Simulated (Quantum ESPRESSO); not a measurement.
# K₂TiF₆ (changed cell): field gradients at the nuclei

```
K2TiF6
1.0
    5.68506     0.00000     0.00000
   -2.84253     4.92341     0.00000
    0.00000     0.00000     4.59016
K Ti F
2 1 6
Direct
  0.33333   0.66667   0.69779
  0.66667   0.33333   0.30221
  0.00000   0.00000   0.00000
  0.32488   0.16244   0.77108
  0.67512   0.83756   0.22892
  0.83756   0.16244   0.77108
  0.16244   0.83756   0.22892
  0.83756   0.67512   0.77108
  0.16244   0.32488   0.22892
```
The cell was made here from a computed Materials Project entry: F4 and its equivalents moved by 0.04 Å along (0.86, 0.50, -0.14), space group kept. The parent is K2TiF6 in P-3m1; whether this form has been observed was not checked. Stability against distortions was not tested. The run has no spin polarisation.

Computed: field gradients by PBE PAW (JTH datasets; density from pw.x of a modified build of Quantum ESPRESSO, gradients reconstructed from it by a script), 22.5 Ha, k-mesh 5×5×5 through Γ.

| site | site symmetry | Vzz (a.u.) | η_Q | ∣C_Q∣ (MHz) |
|---|---|---|---|---|
| K (atoms 1, 2) | 3m | -0.043 | 0.00 | 0.60 (³⁹K) |
| Ti (atom 3) | -3m | 0.186 | 0.00 | 13.2 (⁴⁷Ti) |
| F (atoms 4, 5, 6, 7, 8, 9) | m | 0.500 | 0.19 | – |

Quadrupole moments taken as inputs (sizes, barn, from the tables of PySCF and pymatgen): ³⁹K 0.0585, ⁴⁷Ti 0.302.

Convention: |Vzz| is the largest principal value, η_Q = (Vxx − Vyy)/Vzz, |C_Q| = |eQVzz/h|. Cores are frozen. Against all-electron runs on small test molecules, this scheme's |Vzz| missed by +10 % on K, −6 to +4 % (−29 % in KF) on F. Ti had no test against all-electron runs.
